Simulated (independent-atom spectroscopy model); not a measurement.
Simulated ion backscattering from a thin film (Rutherford cross sections with L'Ecuyer screening, mean atomic weights, no energy loss or resonances); ideal resolution, and atoms about as light as the ion give no peak. Conditions: 2 MeV ⁴He ions, scattering angle 165°.

Question: Every element of the compound shows at least one peak. Which elements are present, and in what ratio?

```
energy (keV)  relative intensity
         512                 1.3
        1281               100.0
        1408                96.2
```

In this model the signal per atom, relative to the largest, is 0.0662 for the peak at 512, 0.650 for the peak at 1281, 1.00 for the peak at 1408.

Answer: Sc₅CCl₈. Assignments: 512 C, 1281 Cl, 1408 Sc. Intensity over signal per atom gives C 1.3/0.0662 ≈ 19, Cl 100.0/0.650 ≈ 150, Sc 96.2/1.00 ≈ 96, in the ratio 1 : 8 : 5.
